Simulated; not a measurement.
Input:

Be₂C:
```cif
data_C4Be8
_chemical_formula_sum 'Be8 C4'
_space_group_name_H-M_alt 'Fm-3m'
_space_group_IT_number 225
_space_group_name_Hall '-F 4 2 3'
_cell_length_a 4.26773
_cell_length_b 4.26773
_cell_length_c 4.26773
_cell_angle_alpha 90.000
_cell_angle_beta 90.000
_cell_angle_gamma 90.000
loop_
_atom_site_label
_atom_site_type_symbol
_atom_site_symmetry_multiplicity
_atom_site_Wyckoff_symbol
_atom_site_fract_x
_atom_site_fract_y
_atom_site_fract_z
_atom_site_occupancy
Be1 Be 8 c 0.25000 0.25000 0.25000 1
C1 C 4 a 0.00000 0.00000 0.00000 1
```
(The calculation used a cell of 3 atoms; values per cell refer to that cell.)

This is the LDA-relaxed structure.

Problem. All from LDA (plane waves, PAW), unless another level is named. Estimate the highest zone-centre frequency (without LO–TO term).

Solution. 21.65 THz.

Problem. What about the Hill bulk and shear moduli?

Solution. 217 and 250 GPa.

Problem. Predict the vibrational entropy at 300 K.

Solution. 6.0 J/(K·mol of atoms).

Symmetry was held in the LDA relaxation.

Potentials: the earlier of the program's two PAW sets. The files were generated under PBE; for other functionals the program regenerates the frozen cores, and for LDA and PBEsol the local potential too.
